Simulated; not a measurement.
A run. Input:

Input:
```yaml
crystal:
  lattice:
    - [0.0, 4.0799605554, 4.2552067507]
    - [2.3810862129, 0.0, 4.2552067507]
    - [2.3810862129, 4.0799605554, 0.0]
  atoms:
    - { symbol: Si, position: [0.6636096593, 0.3363903407, 0.6636096593] }
    - { symbol: Si, position: [0.3363903407, 0.6636096593, 0.3363903407] }
    - { symbol: Si, position: [0.5863903407, 0.9136096593, 0.5863903407] }
    - { symbol: Si, position: [0.9136096593, 0.5863903407, 0.9136096593] }
    - { symbol: Ti, position: [0.0, 0.0, 0.0] }
    - { symbol: Ti, position: [0.25, 0.25, 0.25] }
kpoints:
  mp_grid: { grid: [11, 11, 11] }
basis: { xc_grid: 2 }
hamiltonian:
  xc: pbesol
  pseudopotentials: { kind: paw }
scf:
  occupations: { method: gaussian, width: 0.05 }
relax:
  f_tol: 0.002
  max_steps: 60
  cell: { stress_tol: 0.015 }
output: { eigenvalues: true }
```

Output (shortened):

```
Pseudopotential: Si, paw, valence charge 4
Pseudopotential: Ti, paw, valence charge 12
Functional definition: PBEsol
Crystal: 6 atoms, lattice volume = 82.676 Å³
Basis set: ecut = 420 eV, 1609 PW (Γ), exchange–correlation on 80×72×64 points (8 copies of the dense FFT grid, shifted against one another)
Bands: 26, of which v1, the nominal top of the filled ones, is band 20 counted from 1 (19 counted from 0)
Symmetry: 8 space group operations
Space group: Fddd (ITA 70), of the structure as read, at distance tolerance 4.4e-5 Å
k-points: 216 of 1331
SCF 1 converged in 6 iterations: F = -7437.788077 eV  dr2 = 1.06e-8
relax step   1: F+E_penalty+E_count = -7437.78807682 eV  Δ(F+E_penalty+E_count) = +0.000e0 eV  max|allowed force component| = 1.416e-2 eV/Å  Δτ_max = 0.0000 Å  P = +0.024 GPa  Ω = 82.676 Å³  (6 SCF iters, dr2 threshold 1.00e-7 eV, accepted)
Crystal: 6 atoms, lattice volume = 82.758 Å³
Basis set: ecut = 420 eV, 1601 PW (Γ), exchange–correlation on 80×72×64 points (8 copies of the dense FFT grid, shifted against one another)
SCF 2 converged in 6 iterations: F = -7437.788427 eV  dr2 = 1.24e-10
relax step   2: F+E_penalty+E_count = -7437.78842679 eV  Δ(F+E_penalty+E_count) = -3.500e-4 eV  max|allowed force component| = 5.677e-3 eV/Å  Δτ_max = 0.0013 Å  P = -0.052 GPa  Ω = 82.758 Å³  energy of the carried Pulay correction = -1.549e-5 eV  (6 SCF …
Crystal: 6 atoms, lattice volume = 82.727 Å³
SCF 3 converged in 6 iterations: F = -7437.788596 eV  dr2 = 1.87e-11
relax step   3: F+E_penalty+E_count = -7437.78859609 eV  Δ(F+E_penalty+E_count) = -1.693e-4 eV  max|allowed force component| = 5.863e-3 eV/Å  Δτ_max = 0.0001 Å  P = -0.017 GPa  Ω = 82.727 Å³  energy of the carried Pulay correction = -9.581e-6 eV  (6 SCF …
Crystal: 6 atoms, lattice volume = 82.724 Å³
SCF 4 converged in 6 iterations: F = -7437.788607 eV  dr2 = 1.26e-12
relax step   4: F+E_penalty+E_count = -7437.78860691 eV  Δ(F+E_penalty+E_count) = -1.081e-5 eV  max|allowed force component| = 6.688e-4 eV/Å  Δτ_max = 0.0008 Å  P = -0.010 GPa  Ω = 82.724 Å³  energy of the carried Pulay correction = -9.156e-6 eV  (6 SCF …
Crystal: 6 atoms, lattice volume = 82.722 Å³
SCF 5 converged in 6 iterations: F = -7437.788608 eV  dr2 = 1.37e-13
relax step   5: F+E_penalty+E_count = -7437.78860763 eV  Δ(F+E_penalty+E_count) = -7.232e-7 eV  max|allowed force component| = 1.071e-5 eV/Å  Δτ_max = 0.0001 Å  P = -0.007 GPa  Ω = 82.722 Å³  energy of the carried Pulay correction = -8.794e-6 eV  (6 SCF …
Crystal: 6 atoms, lattice volume = 82.722 Å³
SCF 6 converged in 7 iterations: F = -7437.788619 eV  dr2 = 5.20e-16
relax step   6: F+E_penalty+E_count = -7437.78861882 eV  Δ(F+E_penalty+E_count) = -1.118e-5 eV  max|allowed force component| = 2.337e-6 eV/Å  Δτ_max = 0.0000 Å  P = -0.007 GPa  Ω = 82.722 Å³  stress off target by 9.46e-3 GPa  SCF on the basis re-selected at …
SCF converged after 7 iterations
Stability not checked: this state was not tested for a lower state beside it, because too few of the mixer's solves of this state at the end of the SCF gave a …
Free energy (F): -7437.788619 eV
Harris-Foulkes:  -7437.788619 eV  (|F-HF|=2.73e-12)
Internal energy: -7437.785731 eV  (E = F + TS)
E sigma→0 (E₀):  -7437.787175 eV
Entropy (-TS):   -0.002888 eV (-0.481 meV/atom)
Fermi energy:    12.746293 eV
--- Per-component energies (eV) ---
  E_band       = -206.123837
  E_kinetic    = 721.522291
  E_local      = -2011.883617  (includes V_loc(G=0)·N_el)
  E_nonlocal   = 120.086799
  E_hartree    = 879.077494
  E_xc         = -421.412585
  E_vxc        = -442.570938  (∫ρ·V_xc dr)
  E_paw        = -4040.775038  (= ΣΔE_a)
  E_vpaw       = -351.433577  (= ΣTr[D̂ρ^β])
  E_aug_tail   = 0.000216  (compensation charges beyond the density's cutoff)
  E_ewald      = -2684.806303
  E_core_change = 0.405011  (= ΣΔE_core)
  E_smearing   = -0.002888  (= −TS)
  E_closure    =  0.000000  (closes the sum)
  Σ components = -7437.788619   (vs F -7437.788619, Δ=0.00e0)
--- Forces (eV/Å), atoms counted from 1 ---
  atom   1  Si     0.00000000    -0.00000234     0.00000000
  atom   2  Si     0.00000000     0.00000234     0.00000000
  atom   3  Si     0.00000000     0.00000234     0.00000000
  atom   4  Si     0.00000000    -0.00000234     0.00000000
  atom   5  Ti     0.00000000     0.00000000     0.00000000
  atom   6  Ti     0.00000000     0.00000000     0.00000000
  max |Σ_I F_I| component: 0.00e0 eV/Å
--- Stress (GPa, compression-positive) ---
       -0.007608       0.000000       0.000000
        0.000000      -0.003355       0.000000
        0.000000       0.000000      -0.009458
  P = ⅓ Tr σ = -0.0068 GPa (-0.068 kbar)
--- Band table (eV; the first three rows and the last of 216) ---
  k-point 0: bands = ["-43.1925", "-43.1612", "-19.7015", "-19.6831", "-19.6022", "-19.5863", "-19.5646", "-19.5621", "0.0844", "5.9846", "7.0825", "7.2993", "7.6845", "8.9321", "9.0404", "10.1971", "10.4419", "10.7350", "10.9933", "11.3853", "11.8035", …
  k-point 1: bands = ["-43.1920", "-43.1617", "-19.7011", "-19.6829", "-19.6045", "-19.5863", "-19.5645", "-19.5619", "0.1731", "5.8680", "6.6141", "7.2332", "7.9712", "8.9694", "9.1695", "10.1855", "10.3675", "10.6869", "11.3164", "11.4071", "11.7851", …
  k-point 2: bands = ["-43.1906", "-43.1630", "-19.7008", "-19.6813", "-19.6113", "-19.5861", "-19.5650", "-19.5605", "0.4349", "5.5801", "5.8560", "7.1695", "8.0352", "8.8853", "9.6423", "9.8506", "10.7499", "10.8537", "11.5363", "11.6073", "11.9361", …
  k-point 215: bands = ["-43.1770", "-43.1764", "-19.6647", "-19.6583", "-19.6379", "-19.6305", "-19.5612", "-19.5597", "2.0792", "2.0915", "6.7595", "7.4491", "8.0553", "8.9369", "9.6846", "9.9495", "11.1587", "11.2390", "11.7092", "11.7418", "13.5569", …
--- Relaxed structure (5 steps of the walk, 5 accepted, 1 SCFs on fresh bases) ---
  F+E_penalty+E_count = -7437.78861882 eV   max|allowed force component| = 2.337e-6 eV/Å   (the final SCF, on the basis selected at the relaxed cell)
  cell:  # Å, volume = 82.7225 Å³
    - [3.592242549240279e-19, 4.088449358400737, 4.254016743813542]
    - [2.3781310104863493, 0.0, 4.254016743813542]
    - [2.3781310104863493, 4.088449358400737, 2.0101113079832007e-19]
  atoms:
    - { symbol: Si, position: [0.6633523312299011, 0.3366476687700991, 0.6633523312299009] }
    - { symbol: Si, position: [0.33664766877009933, 0.6633523312299009, 0.3366476687700991] }
    - { symbol: Si, position: [0.586647668770099, 0.913352331229901, 0.5866476687700992] }
    - { symbol: Si, position: [0.913352331229901, 0.586647668770099, 0.9133523312299012] }
    - { symbol: Ti, position: [0.0, 0.0, 0.0] }
    - { symbol: Ti, position: [0.2500000000000001, 0.25, 0.24999999999999994] }
```

Cost: about 2.8 core-minutes (a rough figure) on shared cores.

The cell was relaxed with PBEsol under the symmetry of its start. The run is not spin-polarised.

Potentials: the later of the program's two PAW sets.

The program is a plane-wave DFT code.
